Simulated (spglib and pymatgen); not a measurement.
**ZnS: one structure**

Space group P3m1 (No. 156); a = b = 3.8071 Å, c = 56.0580 Å, α = β = 90.00°, γ = 120.00°

```tsv
atom	site	symmetry	x	y	z
Zn	1a	3m.	0.0000	0.0000	0.1667
Zn	1b	3m.	0.3333	0.6667	0.7222
Zn	1c	3m.	0.6667	0.3333	0.2778
Zn	1a	3m.	0.0000	0.0000	0.4445
Zn	1b	3m.	0.3333	0.6667	0.5556
Zn	1a	3m.	0.0000	0.0000	0.6667
Zn	1b	3m.	0.3333	0.6667	0.0556
Zn	1c	3m.	0.6667	0.3333	0.6111
Zn	1c	3m.	0.6667	0.3333	0.1111
Zn	1b	3m.	0.3333	0.6667	0.2222
Zn	1c	3m.	0.6667	0.3333	0.7778
Zn	1c	3m.	0.6667	0.3333	0.9445
Zn	1b	3m.	0.3333	0.6667	0.3889
Zn	1a	3m.	0.0000	0.0000	0.3333
Zn	1b	3m.	0.3333	0.6667	0.8334
Zn	1a	3m.	0.0000	0.0000	0.0001
Zn	1c	3m.	0.6667	0.3333	0.5000
Zn	1a	3m.	0.0000	0.0000	0.8889
S	1c	3m.	0.6667	0.3333	0.9861
S	1b	3m.	0.3333	0.6667	0.4306
S	1a	3m.	0.0000	0.0000	0.0417
S	1c	3m.	0.6667	0.3333	0.6527
S	1c	3m.	0.6667	0.3333	0.1527
S	1b	3m.	0.3333	0.6667	0.0972
S	1b	3m.	0.3333	0.6667	0.7638
S	1a	3m.	0.0000	0.0000	0.7083
S	1c	3m.	0.6667	0.3333	0.8195
S	1a	3m.	0.0000	0.0000	0.3749
S	1c	3m.	0.6667	0.3333	0.3194
S	1a	3m.	0.0000	0.0000	0.9305
S	1a	3m.	0.0000	0.0000	0.4861
S	1b	3m.	0.3333	0.6667	0.2638
S	1c	3m.	0.6667	0.3333	0.5416
S	1a	3m.	0.0000	0.0000	0.2083
S	1b	3m.	0.3333	0.6667	0.8750
S	1b	3m.	0.3333	0.6667	0.5972
```

Primitive lattice vectors (Å):
```
 3.8071   0.0000   0.0000
-1.9036   3.2971   0.0000
 0.0000   0.0000  56.0580
```

Give the reciprocal lattice vectors (with 2π) and the volume of the Brillouin zone.

rows in 1/Å:
```
1.6504  0.9528  0.0000
0.0000  1.9057  0.0000
0.0000  0.0000  0.1121
```

Zone volume 0.3525 Å⁻³.

How many irreducible k-points remain of a Γ-centred 13×13×1 mesh, with time reversal?

21 of 169.

The structure is the DFT-relaxed one (GGA, GGA+U or r2SCAN) of Materials Project entry mp-557175. Analysis: spglib and pymatgen, 0.01 Å.
